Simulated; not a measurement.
Question: CdSe (rock salt, space group No. 225) is relaxed with PBEsol (plane waves, PAW). What lattice parameters of the conventional cell result?

Answer: a = 5.628 Å.

Question: Is it a metal or does it have a gap at this level?

Answer: No gap at this level.

Space group Fm-3m (rock salt). This is a known high-pressure phase of the composition, computed here at zero pressure and temperature. Symmetry was held in the PBEsol relaxation; of distortions, only those at the zone centre were tested. Scalar-relativistic: spin–orbit coupling is off unless named, which matters more the heavier the elements.

Potentials: the later of the program's two PAW sets.
